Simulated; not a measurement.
WO3:
```
WO3
1.0
    3.82616     0.00000     0.00000
    0.00000     3.82616     0.00000
    0.00000     0.00000     3.82616
W O
1 3
Direct
  0.00000   0.00000   0.00000
  0.50000   0.00000   0.00000
  0.00000   0.00000   0.50000
  0.00000   0.50000   0.00000
```

DFT-PBE with PAW potentials gives a gap of 0.63 eV without spin–orbit coupling, maximum on the R–M line, 3 % of the way from R, minimum at Γ.

**Question.** What happens when spin–orbit coupling is switched on?

**Answer.** The gap shrinks by 0.20 eV, to 0.43 eV; maximum at R, minimum at Γ.

**Question.** Give the electron effective mass with spin–orbit coupling, band 1 of 2 at the edge.

**Answer.** 0.44 along [100], 0.30 along [110], 0.24 along [111] (mₑ).

**Question.** Give the electron effective mass with spin–orbit coupling, band 2 of 2 at the edge.

**Answer.** 0.15 along [100], 0.17 along [110], 0.20 along [111] (mₑ).

**Question.** Give the Z2 indices of the occupied bands with spin–orbit coupling.

**Answer.** 0;(000).

Space group Pm-3m (ReO3 type). The cell is a constructed one: a structure type filled with these elements; the Crystallography Open Database copy checked does not list it. COD files the formula under space group No. 2, 14, 62, 129, 130, 191, so this cell is another polymorph or a model. Its standing as an ambient phase is unchecked. Symmetry was held in the PBE relaxation. At this level the phase is dynamically unstable (imaginary phonons). The run is not spin-polarised. No Hubbard U is applied.

Potentials: the later of the program's two PAW sets.
